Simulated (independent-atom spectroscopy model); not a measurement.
Simulated ion backscattering from a thin film (Rutherford cross sections with L'Ecuyer screening, mean atomic weights, no energy loss or resonances); ideal resolution, and atoms about as light as the ion give no peak. Conditions: 3 MeV ⁷Li ions, scattering angle 150°.

Q: Which composition gives this spectrum?

```csv
energy (keV),relative intensity
2058,25.6
2488,36.1
2626,100.0
```

In this model the signal per atom, relative to the largest, is 0.153 for the peak at 2058, 0.541 for the peak at 2488, 1.00 for the peak at 2626.

A. Ce₂Ga₁₀Au₅
B. Ce₂Ga₁₀Au
C. Ce₂Ga₅Au₃
D. CeGa₃Au

A: C. Assignments: 2058 Ga, 2488 Ce, 2626 Au. Intensity over signal per atom gives Ga 25.6/0.153 ≈ 170, Ce 36.1/0.541 ≈ 67, Au 100.0/1.00 ≈ 100, in the ratio 5 : 2 : 3.
